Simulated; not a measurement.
14N nuclear quadrupole resonance in Cs2RuC2NCl3O5

Cell: a refined structure from the COD, its atoms then relaxed with PBE in this cell.

Space group P-1 (No. 2); a = 6.8497, b = 7.2981, c = 12.7495 Å, α = 87.54°, β = 80.05°, γ = 67.76°.

```
site  Wyckoff  site symmetry       x       y       z
 Cs1       2i              1  0.3112  0.8542  0.0892
 Cs3       2i              1  0.5684  0.6729  0.6425
  Ru       2i              1  0.1946  0.3065  0.7052
  C7       2i              1  0.8788  0.5816  0.8601
  C9       2i              1  0.0966  0.5857  0.8752
   N       2i              1  0.1198  0.1694  0.6239
Cl13       2i              1  0.2595  0.0449  0.8287
Cl15       2i              1  0.5622  0.1800  0.6274
Cl17       2i              1  0.1240  0.5943  0.5987
 O19       2i              1  0.0637  0.0685  0.5794
 O21       2i              1  0.8919  0.4476  0.7918
 O23       2i              1  0.2624  0.4623  0.8123
 O25       2i              1  0.1060  0.6972  0.9414
 O27       2i              1  0.7086  0.6971  0.9093
```

One atom of each set is listed.

Level of theory: DFT, PBE, plane waves and PAW, scalar-relativistic, 420 eV cutoff, Γ-centred 6×5×3 k-points, Fermi–Dirac smearing 0.05 eV.

14N: I = 1, Q = 20.44 mb (year-2017 value). Static lattice, zero field.

(1) At which frequencies do the 14N NQR lines lie?

Results:

(1) For I = 1 the lines are ν± = (3/4)|C_Q|(1 ± η/3) and ν₀ = |C_Q|η/2.

| site | atoms | V_zz (10²¹ V/m²) | C_Q (MHz) | η | line frequencies (MHz) |
| --- | --- | --- | --- | --- | --- |
| N | 2 | -1.96 | -0.967 | 0.16 | 0.0779, 0.687, 0.765 |

At N V_zz points along the shorter of its two bonds, to O (within 6°).

Without spin–orbit coupling (the program notes it for Ru) the gradients can shift by some per cent, and by up to a factor of two, as the program warns.

Run time: the run behind this (28 atoms in its input) took 16 min of wall time on 4 threads of Arm Neoverse N1, with a peak memory of 3.7 GiB. Command: `dft run input.yaml --threads 4 --pin off --max-ram 8192MiB --backend cpu --events-out ev --progress --plain --runs-dir out`. The host was shared, so the time is rough. The program was a development build.
